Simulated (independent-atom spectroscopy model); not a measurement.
## X-ray reflectivity of Al / ZnO / Al₂O₃

Calculated: specular X-ray reflectivity by Parratt recursion with Névot-Croce roughness and Henke factors; no beam divergence or background; θ is the grazing angle of incidence, not 2θ. Photon energy 8047.8 eV; layers from the top.

| layer | density (g/cm³) | thickness (nm) | roughness of its top (nm) |
| --- | --- | --- | --- |
| Al | 2.46 | 11.6 | 0.37 |
| ZnO | 5.2 | 26.8 | 0.59 |
| Al₂O₃ | 3.95 | substrate | 0.29 |

```tsv
θ (°)	log₁₀ R
0.08	-0.01
0.11	-0.01
0.14	-0.01
0.17	-0.02
0.2	-0.02
0.23	-0.03
0.26	-0.05
0.29	-0.13
0.32	-0.52
0.35	-1.38
0.38	-1.31
0.41	-1.25
0.44	-1.66
0.47	-1.83
0.5	-1.84
0.53	-2.24
0.56	-3.19
0.59	-3.39
0.62	-4.16
0.65	-3.33
0.68	-2.82
0.71	-2.85
0.74	-3.01
0.77	-2.83
0.8	-2.75
0.83	-2.96
0.86	-3.39
0.89	-3.50
0.92	-3.56
0.95	-4.18
0.98	-4.94
1.01	-4.06
1.04	-4.12
1.07	-4.07
1.1	-3.65
1.13	-3.53
1.16	-3.72
1.19	-3.99
1.22	-3.92
1.25	-3.93
1.28	-4.33
1.31	-5.50
1.34	-4.95
1.37	-5.00
1.4	-5.41
1.43	-4.53
1.46	-4.26
1.49	-4.38
1.52	-4.61
1.55	-4.44
1.58	-4.35
1.61	-4.60
1.64	-5.22
1.67	-5.19
1.7	-5.11
1.73	-5.82
1.76	-5.68
1.79	-5.01
1.82	-5.02
1.85	-5.31
```

The reflectivity stays below one half from 0.32° on. Away from its ends the grid shows 11 minima deeper than 0.02 in log₁₀ R, and log₁₀ R is -5.3 at 1.85°. Above the critical angle this step would barely resolve the fastest fringes.
